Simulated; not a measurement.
Geometry optimisation: input, command and trajectory.

```yaml
crystal:
  lattice:
    - [0.0, 0.0, -5.782462642]
    - [-4.0892560448, -4.0892560448, 0.0]
    - [-4.0892560448, 4.0892560448, 0.0]
  atoms:
    - { symbol: Al, position: [0.25, 0.25, 0.25] }
    - { symbol: Al, position: [0.75, 0.25, 0.75] }
    - { symbol: Al, position: [0.25, 0.75, 0.75] }
    - { symbol: Al, position: [0.75, 0.75, 0.25] }
    - { symbol: Al, position: [0.25, 0.25, 0.75] }
    - { symbol: Al, position: [0.75, 0.25, 0.25] }
    - { symbol: Al, position: [0.25, 0.75, 0.25] }
    - { symbol: Al, position: [0.75, 0.75, 0.75] }
    - { symbol: Na, position: [-0.5, 0.5, -0.5] }
    - { symbol: Cu, position: [0.0, 1.0, 0.5] }
    - { symbol: Cu, position: [0.5, 1.0, 0.0] }
basis:
  ecutwfc: 420
  xc_grid: 2
kpoints:
  mp_grid: { grid: [4, 4, 4], shift: [0.5, 0.5, 0.5] }
hamiltonian:
  xc: pbe
scf:
  occupations: { method: gaussian, width: 0.1 }
output:
  forces: true
  stress: false
  eigenvalues: true
  write_density: true
  write_potential: true
  elf: true
  volumetric_format: npy
relax:
  adjacent_minimum: "off"
  f_tol: 0.02
  max_steps: 60
```

```bash
dft run input.yaml --threads 4 --pin off --max-ram 10240MiB --backend cpu --events-out ev --progress --plain --runs-dir out
```

All numbers below come from an electronic-structure code, DFT PBE, scalar-relativistic, plane waves, PAW.

The cell holds a point defect: Na after trading places with the vacancy, neutral.

Of 5 frames 4 are shown, positions in Å and forces in eV/Å; the SCF threshold varies from step to step.

```xyz
11
Lattice="0.0000 0.0000 -5.7825 -4.0893 -4.0893 0.0000 -4.0893 4.0893 0.0000" Properties=species:S:1:pos:R:3:forces:R:3 pbc="T T T" step=1 free_energy_over_end_meV_per_atom=101.74
Al   -2.0446    0.0000   -1.4456    0.9023   -0.3559    0.8896
Al   -4.0893    2.0446   -4.3368   -0.3559    0.9023   -0.8896
Al   -6.1339    0.0000   -1.4456   -0.9023    0.3559    0.8896
Al   -4.0893   -2.0446   -4.3368    0.3559   -0.9023   -0.8896
Al   -4.0893    2.0446   -1.4456   -0.3559    0.9023    0.8896
Al   -2.0446    0.0000   -4.3368    0.9023   -0.3559   -0.8896
Al   -4.0893   -2.0446   -1.4456    0.3559   -0.9023    0.8896
Al   -6.1339    0.0000   -4.3368   -0.9023    0.3559   -0.8896
Na    0.0000   -4.0893    2.8912    0.0000    0.0000    0.0000
Cu   -6.1339   -2.0446    0.0000    0.0000    0.0000    0.0000
Cu   -4.0893   -4.0893   -2.8912    0.0000    0.0000    0.0000
11
Lattice="0.0000 0.0000 -5.7825 -4.0893 -4.0893 0.0000 -4.0893 4.0893 0.0000" Properties=species:S:1:pos:R:3:forces:R:3 pbc="T T T" step=2 free_energy_over_end_meV_per_atom=7.36
Al   -1.9678   -0.0752   -1.3382    0.3101   -0.0717    0.2695
Al   -4.1644    2.1214   -4.4443   -0.0717    0.3101   -0.2695
Al   -6.2107    0.0752   -1.3382   -0.3101    0.0717    0.2695
Al   -4.0141   -2.1214   -4.4443    0.0717   -0.3101   -0.2695
Al   -4.1644    2.1214   -1.3382   -0.0717    0.3101    0.2695
Al   -1.9678   -0.0752   -4.4443    0.3101   -0.0717   -0.2695
Al   -4.0141   -2.1214   -1.3382    0.0717   -0.3101    0.2695
Al   -6.2107    0.0752   -4.4443   -0.3101    0.0717   -0.2695
Na    0.0000   -4.0893    2.8912    0.0000    0.0000    0.0000
Cu   -6.1339   -2.0446    0.0000    0.0000    0.0000    0.0000
Cu   -4.0893   -4.0893   -2.8912    0.0000    0.0000    0.0000
11
Lattice="0.0000 0.0000 -5.7825 -4.0893 -4.0893 0.0000 -4.0893 4.0893 0.0000" Properties=species:S:1:pos:R:3:forces:R:3 pbc="T T T" step=3 free_energy_over_end_meV_per_atom=1.58
Al   -1.9234   -0.0948   -1.2930   -0.1297    0.0827   -0.1498
Al   -4.1840    2.1658   -4.4894    0.0827   -0.1297    0.1498
Al   -6.2551    0.0948   -1.2930    0.1297   -0.0827   -0.1498
Al   -3.9945   -2.1658   -4.4894   -0.0827    0.1297    0.1498
Al   -4.1840    2.1658   -1.2930    0.0827   -0.1297   -0.1498
Al   -1.9234   -0.0948   -4.4894   -0.1297    0.0827    0.1498
Al   -3.9945   -2.1658   -1.2930   -0.0827    0.1297   -0.1498
Al   -6.2551    0.0948   -4.4894    0.1297   -0.0827    0.1498
Na    0.0000   -4.0893    2.8912    0.0000    0.0000    0.0000
Cu   -6.1339   -2.0446    0.0000    0.0000    0.0000    0.0000
Cu   -4.0893   -4.0893   -2.8912    0.0000    0.0000    0.0000
11
Lattice="0.0000 0.0000 -5.7825 -4.0893 -4.0893 0.0000 -4.0893 4.0893 0.0000" Properties=species:S:1:pos:R:3:forces:R:3 pbc="T T T" step=5 free_energy_over_end_meV_per_atom=0.00
Al   -1.9355   -0.0857   -1.3080    0.0091    0.0017    0.0052
Al   -4.1750    2.1537   -4.4745    0.0017    0.0091   -0.0052
Al   -6.2430    0.0857   -1.3080   -0.0091   -0.0017    0.0052
Al   -4.0035   -2.1537   -4.4745   -0.0017   -0.0091   -0.0052
Al   -4.1750    2.1537   -1.3080    0.0017    0.0091    0.0052
Al   -1.9355   -0.0857   -4.4745    0.0091    0.0017   -0.0052
Al   -4.0035   -2.1537   -1.3080   -0.0017   -0.0091    0.0052
Al   -6.2430    0.0857   -4.4745   -0.0091   -0.0017   -0.0052
Na    0.0000   -4.0893    2.8912    0.0000    0.0000    0.0000
Cu   -6.1339   -2.0446    0.0000    0.0000    0.0000    0.0000
Cu   -4.0893   -4.0893   -2.8912    0.0000    0.0000    0.0000
```

Time: 6.3 s on 4 threads of Arm Neoverse V2, on a shared host, peak memory 0.56 GiB.